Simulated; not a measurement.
# Guessed and relaxed cells of ScHg

A trial structure of ScHg was built thus: random cell by space group and Wyckoff sites (Fd-3m, No. 227). The dimensions are guesses.

start.xyz

```xyz
4
Lattice="0.0000 3.7781 3.7781 3.7781 0.0000 3.7781 3.7781 3.7781 0.0000" Properties=species:S:1:pos:R:3 pbc="T T T"
Sc    3.7781    3.7781    3.7781
Sc    5.6672    5.6672    5.6672
Hg    0.0000    0.0000    0.0000
Hg    1.8891    1.8891    1.8891
```

Level of theory: DFT PBE, scalar-relativistic, plane waves, PAW. Cutoff 420 eV, Gaussian smearing, Γ-centred meshes. Cell and atoms relax first on a coarse mesh and then on a finer one. In between, the cell is made exact in the group found at 0.06 Å. In metals the finer mesh still leaves noise of several meV/atom or more. The steps can't lower the symmetry of their start. Collinear spin is switched on along the way, since trial moments persisted in a coarse test.

end.xyz

```xyz
4
Lattice="0.0000 3.5220 3.5220 3.5220 0.0000 3.5220 3.5220 3.5220 0.0000" Properties=species:S:1:pos:R:3 pbc="T T T"
Sc    3.5220    3.5220    3.5220
Sc    5.2829    5.2829    5.2829
Hg    0.0000    0.0000    0.0000
Hg    1.7610    1.7610    1.7610
```

The symmetry stays Fd-3m (No. 227). The end has the NaTl (B32) type. The volume per atom shrinks by 19.0 %, from 27.0 to 21.8 Å³. The shortest distance goes from 3.27 Å (Sc–Hg, Hg–Hg and Sc–Sc) to 3.05 Å (Sc–Hg, Hg–Hg and Sc–Sc). The energy falls by about 0.17 eV/atom (the start's value is from the coarse mesh).

```yaml
Volume_per_atom: 21.84 Å³
Density: 9.33 g/cm³
Formation_energy: −0.08 eV/atom
Gap_on_the_12×12×12_mesh_of_the_4-atom_cell: 0 eV (a metal)
Net_moment_per_atom: 0.48 μB
Moment_by_site: Sc 0.7 (×2) μB
```

The zero of energy is the elements' standard structures at the same level; no fitted shifts are applied. The references include crystalline Hg. A negative formation energy is needed for stability but isn't enough: competing phases decide.

The last run used collinear spin and Gaussian smearing of 0.10 eV. These runs have no spin–orbit coupling, which can matter for Hg. The magnetic state reached may not be the lowest. A structure relaxed within its symmetry needn't be a true minimum. In all, the 4 runs took 4.2 min on 1 thread of Intel(R) Xeon(R) Processor @ 2.50GHz (Skylake/Cascade Lake), with other jobs on the host.
